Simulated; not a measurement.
## How far is this Ga₂Pt from the hull?

All numbers below come from an electronic-structure code, DFT PBE, scalar-relativistic, plane waves, PAW. Settings: cutoff 420 eV, Γ-centred meshes spaced at most about 0.3 Å⁻¹, and about 0.25 Å⁻¹ or finer for metals (2π included), Gaussian smearing. No spin polarisation.

The zero of energy is the elements' standard structures at the same level; no fitted shifts are applied.

Temperature and zero-point effects are left out. Spin–orbit coupling, which can matter for Pt, is left out.

The competitors are the elements and 8 reference phases of this chemical system (from databases or known types: Ga2Pt, Ga3Pt2, Ga3Pt5, Ga5Pt, Ga7Pt3, GaPt, GaPt2, GaPt3), relaxed at the same level; other known phases may be missing.

The candidate was reached from: random cell.

```yaml
crystal:
  lattice:
    - [5.50434, 0.00000, 0.00000]
    - [0.00000, 5.50434, 0.00000]
    - [0.00000, 0.00000, 5.50434]
  atoms:
    - { symbol: Ga, position: [0.75000, 0.75000, 0.75000] }
    - { symbol: Ga, position: [0.25000, 0.25000, 0.75000] }
    - { symbol: Ga, position: [0.25000, 0.75000, 0.25000] }
    - { symbol: Ga, position: [0.75000, 0.25000, 0.25000] }
    - { symbol: Pt, position: [0.00000, 0.00000, 0.00000] }
    - { symbol: Pt, position: [0.50000, 0.50000, 0.50000] }
```

**Question.** Is it stable, and against what?

**Answer.** Not the lowest form: another structure of the same formula lies lower. Its formation energy is -0.051 eV/atom. The lowest competing phase at this composition is this:

| phase | space group | source | share of atoms | ΔE_f (eV/atom) |
| --- | --- | --- | --- | --- |
| Ga2Pt | Fm-3m (No. 225) | COD | 1.0000 | -0.573 |

The candidate lies 0.52 eV/atom above this phase. The candidate matches no cell in the subsets of the Crystallography Open Database and the Materials Project at hand. A phase this far over the hull is unlikely to be made. It has the cuprite type.
